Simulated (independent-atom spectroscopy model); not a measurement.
Calculated: specular X-ray reflectivity by Parratt recursion with Névot-Croce roughness and Henke factors; no beam divergence or background; θ is the grazing angle of incidence, not 2θ. Photon energy 8047.8 eV (λ = 1.5406 Å).

**Question.** A film of C lies on SiO₂ (density 2.2 g/cm³, roughness 0.19 nm). What thickness, density and surface roughness give this curve?

| θ (°) | log₁₀ R |
| --- | --- |
| 0.07 | 0.00 |
| 0.09 | 0.00 |
| 0.11 | 0.00 |
| 0.13 | 0.00 |
| 0.15 | 0.00 |
| 0.17 | 0.00 |
| 0.19 | 0.00 |
| 0.21 | -0.18 |
| 0.23 | -0.63 |
| 0.25 | -1.44 |
| 0.27 | -1.52 |
| 0.29 | -1.44 |
| 0.31 | -1.71 |
| 0.33 | -2.15 |
| 0.35 | -2.15 |
| 0.37 | -2.06 |
| 0.39 | -2.19 |
| 0.41 | -2.52 |
| 0.43 | -2.74 |
| 0.45 | -2.61 |
| 0.47 | -2.57 |
| 0.49 | -2.73 |
| 0.51 | -3.06 |
| 0.53 | -3.19 |
| 0.55 | -3.04 |
| 0.57 | -3.00 |
| 0.59 | -3.16 |
| 0.61 | -3.48 |
| 0.63 | -3.60 |
| 0.65 | -3.43 |
| 0.67 | -3.37 |
| 0.69 | -3.51 |
| 0.71 | -3.83 |
| 0.73 | -4.00 |
| 0.75 | -3.81 |
| 0.77 | -3.71 |
| 0.79 | -3.82 |
| 0.81 | -4.13 |
| 0.83 | -4.39 |
| 0.85 | -4.18 |

**Answer.** The curve was made with thickness 41.3 nm, density 1.9 g/cm³ and roughness 0.88 nm. In a fit the fringe spacing fixes the thickness, the fringe contrast the density (the film is lighter than the substrate, whose critical angle can dominate), and the decay at high angle the roughness. Three successive clear minima on this grid, from 0.63° to 0.83°, give λ/(2Δsin θ) ≈ 44 nm without a refraction correction.
